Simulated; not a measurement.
GaCo (CsCl type, Pm-3m), r²SCAN in a plane-wave PAW code, all energies at zero smearing, with the estimated change up to a 700 eV cutoff added, with one set of potentials and settings (totals compare only within such a set). Cell of 2 atoms (1 Ga, 1 Co): -8922.167 eV.

```tsv
element	reference phase	E (eV/atom)
Ga	Cmce, 4 atoms in the cell	-3790.2722
Co	Fm-3m, 1 atoms in the cell, spin-polarised	-5131.5563
```

Formation energy per atom, worked out: (-8922.167 − 1×(-3790.2722) − 1×(-5131.5563))/2 = -0.169 eV/atom (-16 kJ per mol of atoms), at 0 K, without zero-point energy or fitted corrections.

The cell was relaxed with r²SCAN under the symmetry of its start. Magnetic state: ferromagnetic, the only order run, not a proven ground state. The cell computed holds one magnetic atom, so no antiferromagnetic order was within reach. Other orbital occupations within this spin state were not tried. The references are the lowest solids computed at this level, not always the standard phases.

Potentials: the earlier of the program's two PAW sets.
